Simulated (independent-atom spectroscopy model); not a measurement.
Simulated ion backscattering from a thin film (Rutherford cross sections with L'Ecuyer screening, mean atomic weights, no energy loss or resonances); ideal resolution, and atoms about as light as the ion give no peak. Conditions: 2.3 MeV ⁴He ions, scattering angle 170°.

Q: Which composition gives this spectrum?

```
energy (keV)  relative intensity
         834                14.6
        1545                12.6
        1754               100.0
```

In this model the signal per atom, relative to the largest, is 0.0728 for the peak at 834, 0.506 for the peak at 1545, 1.00 for the peak at 1754.

A. Ca₂Ni₉O₁₃
B. CaNi₄O₈
C. Ca₃Ni₂O₇
D. Ca₂Ni₂O₅

A: B. Assignments: 834 O, 1545 Ca, 1754 Ni. Intensity over signal per atom gives O 14.6/0.0728 ≈ 200, Ca 12.6/0.506 ≈ 25, Ni 100.0/1.00 ≈ 100, in the ratio 8 : 1 : 4.
